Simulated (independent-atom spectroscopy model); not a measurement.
**X-ray reflectivity of Zr / TiO₂ / NbN / SiC**

Calculated: specular X-ray reflectivity by Parratt recursion with Névot-Croce roughness and Henke factors; no beam divergence or background; θ is the grazing angle of incidence, not 2θ. Photon energy 17479.3 eV; layers from the top.

| layer | density (g/cm³) | thickness (nm) | roughness of its top (nm) |
| --- | --- | --- | --- |
| Zr | 6.44 | 22.2 | 0.22 |
| TiO₂ | 3.78 | 1.89 | 0.63 |
| NbN | 8.35 | 6.79 | 0.63 |
| SiC | 3.21 | substrate | 0.47 |

```
θ (°)  log₁₀ R
 0.06    -0.01
 0.07    -0.01
 0.08    -0.01
 0.09    -0.01
  0.1    -0.01
 0.11    -0.01
 0.12    -0.02
 0.13    -0.02
 0.14    -0.03
 0.15    -0.07
 0.16    -0.40
 0.17    -0.67
 0.18    -0.43
 0.19    -0.74
  0.2    -1.88
 0.21    -1.10
 0.22    -0.83
 0.23    -0.90
 0.24    -1.25
 0.25    -2.08
 0.26    -1.95
 0.27    -1.48
 0.28    -1.40
 0.29    -1.54
  0.3    -1.95
 0.31    -2.92
 0.32    -3.11
 0.33    -2.40
 0.34    -2.28
 0.35    -2.40
 0.36    -2.60
 0.37    -2.61
 0.38    -2.49
 0.39    -2.50
  0.4    -2.74
 0.41    -3.46
 0.42    -3.85
 0.43    -2.81
 0.44    -2.47
 0.45    -2.37
```

The reflectivity stays below one half from 0.16° on. Away from its ends the grid shows 6 minima deeper than 0.02 in log₁₀ R, and log₁₀ R is -2.4 at 0.45°.
